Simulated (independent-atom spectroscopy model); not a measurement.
Calculated by the mixture rule from the Elam, Ravel and Sieber tables (narrow beam). Densities come from database cells, mostly DFT-relaxed, and some compounds are hypothetical. Photon energy 15 keV.

Question: Which material comes closest to a target of 48 for μ/ρ (cm²/g)?
A. ThI₄ (5.622 g/cm³)
B. Sr₁₈ThCl₄₀ (3.219 g/cm³)
C. Th₇Os₃ (13.178 g/cm³)
D. Th₁₁Ru₁₂C₁₈ (10.484 g/cm³)
E. K₇Th₆F₃₁ (5.291 g/cm³)

Answer: D. The values are Sr₁₈ThCl₄₀ 22.42; K₇Th₆F₃₁ 41.61; Th₁₁Ru₁₂C₁₈ 49.38; ThI₄ 57.09; Th₇Os₃ 83.88.
